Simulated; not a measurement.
These are results of DFT PBE, scalar-relativistic, plane waves, PAW, and for the lanthanide a 4f-in-core norm-conserving potential, in the program, not measurements. All cells share a 690 eV cutoff and Γ-centred k meshes spaced at most about 0.3 Å⁻¹ (about 0.25 or finer for metals, 2π included). No spin polarisation.

Temperature and zero-point effects are left out.

Two relaxed structures of TmHOs:

1.

```yaml
crystal:
  lattice:
    - [3.61339, 0.00000, 0.00000]
    - [0.00000, 3.61339, 0.00000]
    - [0.00000, 0.00000, 7.36559]
  atoms:
    - { symbol: Tm, position: [0.00000, 0.50000, 0.82041] }
    - { symbol: Tm, position: [0.50000, 0.00000, 0.17959] }
    - { symbol: H, position: [0.00000, 0.00000, 0.00000] }
    - { symbol: H, position: [0.50000, 0.50000, 0.00000] }
    - { symbol: Os, position: [0.00000, 0.00000, 0.50000] }
    - { symbol: Os, position: [0.50000, 0.50000, 0.50000] }
```

2.

```yaml
crystal:
  lattice:
    - [3.40879, 0.00000, 0.00000]
    - [0.00000, 3.40879, 0.00000]
    - [0.00000, 0.00000, 3.55116]
  atoms:
    - { symbol: Tm, position: [0.50000, 0.50000, 0.50000] }
    - { symbol: H, position: [0.00000, 0.00000, 0.50000] }
    - { symbol: Os, position: [0.00000, 0.00000, 0.00000] }
```

Question: Which is lower in energy, and by how much?

Answer: Cell 2 is lower, by 140 meV/atom. Cell 1 has space group P4/nmm (No. 129), 16.0 Å³/atom and no gap on its mesh; cell 2 has space group P4/mmm (No. 123), 13.8 Å³/atom and no gap. Counting H atoms around Os and Tm (those within 1.25 times the shortest such distance or 1.15 times the sum of covalent radii; a plus sign parts nearer from farther groups; the shortest distance is added where it is long for a bond), cell 1 has Tm 4, Os 2+8 from 3.7 Å and cell 2 has Tm 4, Os 2. The denser one is the lower, and pressure would at first widen the difference. In cell 1, Tm has 4 H at 2.24 Å, 4 Os at 2.97 Å and 8 Tm at 3.61–3.68 Å; H is surrounded by 4 Tm at 2.24 Å and 4 H at 2.56 Å; Os is surrounded by 4 Os at 2.56 Å and 4 Tm at 2.97 Å. In cell 2, around Tm lie 4 H at 2.41 Å, 8 Os at 2.99 Å and 6 Tm at 3.41–3.55 Å; H has 2 Os at 1.78 Å and 4 Tm at 2.41 Å; around Os lie 2 H at 1.78 Å and 8 Tm at 2.99 Å. Both come from invented guesses.

Spin–orbit coupling, which can matter for Os, is left out. With hydrogen, zero-point motion can shift such differences by 10 meV/atom or more. Cells relaxed within their symmetry can be saddle points.

The lanthanide is trivalent by construction, without f bands, f moments or other valences.
